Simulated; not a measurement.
Single point with r2SCAN, no spin polarisation. Cutoff 500 eV, PAW datasets, 6×6×6 Γ-centred k mesh, fermi-dirac filling (width 0.0139 eV).

Computed maps in the lattice plane spanned by a (left to right, 5.27 Å, 16 points from zero) and b (bottom to top, 5.27 Å, 16 points from zero), 90° apart, at height 0.000 along c. The fields are smooth PAW ones with compensation charges, not the true ones near nuclei.

Valence density. Digits on a logarithmic scale: 0 up to 0.03 e/Å³, each further digit a factor of 1.6, 9 from 1.3 e/Å³ up:
```
9995432111234599
9965433222334569
6555544323445555
4445554434455544
2334555555555433
1234457999754432
0123459999954321
0122359999953221
0123459999954321
1234457999754432
2334555555555433
4445554434455544
6555544323445555
9965433222334569
9995432111234599
9996421000124699
```

ELF. Ten even steps from '0' (0.01) to '9' (0.93):
```
7421110000011124
2211332000133112
1113554101355311
1135664101466531
0135651001256531
0013422566214420
0001116636501100
0000006303600000
0001105636611100
0024412665224310
0135652100156531
1135664101466531
1113553101455311
2211331000233112
7421110000011124
9721100000001127
```

**Question.** The cell is TiCuS₂. Which atoms lie within 0.2 Å of this plane, and where (fractions of a and b)?

**Answer.** Cu at (0.00, 0.00), Ti at (0.50, 0.50). The whole cell:
```yaml
crystal:
  lattice:
    - [0.00000, 5.27361, 0.00000]
    - [5.27361, 0.00000, 0.00000]
    - [2.63681, 2.63681, -5.16488]
  atoms:
    - { symbol: Cu, position: [0.00000, 0.00000, 0.00000] }
    - { symbol: Cu, position: [0.75000, 0.25000, 0.50000] }
    - { symbol: Ti, position: [0.50000, 0.50000, 0.00000] }
    - { symbol: Ti, position: [0.25000, 0.75000, 0.50000] }
    - { symbol: S, position: [0.37500, 0.37885, 0.75000] }
    - { symbol: S, position: [0.62115, 0.12500, 0.25000] }
    - { symbol: S, position: [0.87500, 0.87115, 0.75000] }
    - { symbol: S, position: [0.12885, 0.62500, 0.25000] }
```

Origin: a known structure type with other elements, at an estimated volume, so it need not be a known compound. Caveats: many states at the Fermi level without spin polarisation, so a magnetic state may lie lower.

Timing: the run behind this (8 atoms in its input) needed 2.9 min on one thread of Arm Neoverse V2, with a peak memory of 0.89 GiB. Command: `dft run input.yaml --threads 1 --pin off --max-ram 2560MiB --backend cpu --events-out ev --progress --plain --runs-dir out`. The host was shared, and the program was a development build.
